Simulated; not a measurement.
AlN (rock salt), relaxed with PBE (plane waves, PAW): a = b = c = 4.071 Å, α = β = γ = 90.00°.

```
Property                              Result
------------------------------------  ------
gap (eV)                                4.44
ΔH_f (eV/atom)                         -1.19
B₀ by P(V) fit (GPa)                     251
K_Hill (GPa)                             252
G_Hill (GPa)                             215
ε∞                                      5.19
ε0                                      19.8
highest Γ mode, no LO–TO term (cm⁻¹)     440
electron conductivity mass (mₑ)         0.39
Θ_D (K)                                 1180
```

Q: The same phase is relaxed and computed with r²SCAN in the same code. What are the cell and these values now?

A: a = b = c = 4.038 Å, α = β = γ = 90.00°.

gap (eV): 5.52
ΔH_f (eV/atom): -1.46
B₀ by P(V) fit (GPa): 276
K_Hill (GPa): 276
G_Hill (GPa): 240
ε∞: 4.75
ε0: 17.9
highest Γ mode, no LO–TO term (cm⁻¹): 466
electron conductivity mass (mₑ): 0.39
Θ_D (K): 1230

Not the usual ambient phase: AlN, rock salt. All cells were relaxed under the symmetry of their starts (and spin orders); stability against distortions was not tested throughout.

Potentials: the later of the program's two PAW sets.

The program is a plane-wave DFT code.

Formation energies count from the lowest solids of the elements computed at the same level, not from gases.
